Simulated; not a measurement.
HCl in space group Cmc2_1 (No. 36; H on 4a, Cl on 4a) at seven volumes, PBE in a plane-wave PAW code, shape and atoms relaxed at each. One row is withheld.

```json
[
 {"V (Å³/atom)": "23.077", "P (GPa)": "0.15", "gap on the k-mesh (eV)": "5.97"},
 {"V (Å³/atom)": "23.838", "P (GPa)": "?", "gap on the k-mesh (eV)": "?"},
 {"V (Å³/atom)": "24.599", "P (GPa)": "0.04", "gap on the k-mesh (eV)": "5.97"},
 {"V (Å³/atom)": "25.360", "P (GPa)": "0.00", "gap on the k-mesh (eV)": "5.97"},
 {"V (Å³/atom)": "26.120", "P (GPa)": "-0.03", "gap on the k-mesh (eV)": "5.97"},
 {"V (Å³/atom)": "26.881", "P (GPa)": "-0.07", "gap on the k-mesh (eV)": "5.96"},
 {"V (Å³/atom)": "27.642", "P (GPa)": "-0.08", "gap on the k-mesh (eV)": "5.95"}
]
```

**Question.** Fit the shown pressures and predict the withheld one.

**Answer.** P = (3/2)B₀(x^(7/2) − x^(5/2))[1 + (3/4)(B′ − 4)(x − 1)] with x = (V₀/V)^(2/3). Least squares on the six rows gives V₀ = 25.346 Å³/atom, B₀ = 1.2 GPa, B′ = 5.57. At V = 23.838, x = 1.0417 and P = 0.09 GPa. The run itself gave 0.09 GPa.

**Question.** Do the same for the gap.

**Answer.** A parabola in y = ln(V/V₀) gives E_g = 5.97 + (-0.1)y + (-1)y² eV; at y = -0.0613 that is 5.97 eV. The run gave 5.98 eV.

The workflow started from an entry of the Crystallography Open Database (COD), which files this formula under 3 space groups. The PBE relaxation kept the symmetry of its start; whether a distortion lowers the energy is not shown. The substance is a gas or liquid at ambient conditions. The volume moved by 28 % from the start of the relaxation. A crystal of weakly bound molecules computed without a dispersion correction: the cell and the soft elastic constants depend strongly on that.

Potentials: the later of the program's two PAW sets.
